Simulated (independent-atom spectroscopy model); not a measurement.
**X-ray reflectivity of HfN / WS₂ / SiO₂**

Simulated: specular X-ray reflectivity by Parratt recursion with Névot-Croce roughness and Henke factors; no beam divergence or background; θ is the grazing angle of incidence, not 2θ. Photon energy 10000 eV; layers from the top.

```
layer  density (g/cm³)  thickness (nm)  roughness of its top (nm)
  HfN            13.34            1.96                       0.35
  WS₂             7.09            8.11                       0.51
 SiO₂              2.2       substrate                       0.44
```

```
θ (°)  log₁₀ R
  0.1    -0.04
 0.15    -0.06
  0.2    -0.12
 0.25    -0.23
  0.3    -0.45
 0.35    -0.86
  0.4    -1.48
 0.45    -1.71
  0.5    -1.56
 0.55    -1.55
  0.6    -1.68
 0.65    -1.92
  0.7    -2.23
 0.75    -2.43
  0.8    -2.42
 0.85    -2.37
  0.9    -2.39
 0.95    -2.51
    1    -2.73
 1.05    -3.00
  1.1    -3.21
 1.15    -3.23
  1.2    -3.19
 1.25    -3.21
  1.3    -3.33
 1.35    -3.55
  1.4    -3.86
 1.45    -4.13
  1.5    -4.15
 1.55    -4.07
  1.6    -4.07
 1.65    -4.19
  1.7    -4.43
 1.75    -4.78
  1.8    -4.98
 1.85    -4.84
  1.9    -4.71
 1.95    -4.70
    2    -4.81
 2.05    -5.02
```

The reflectivity stays below one half from 0.3° on. Away from its ends the grid shows 5 minima deeper than 0.02 in log₁₀ R, and log₁₀ R is -5.0 at 2.05°.
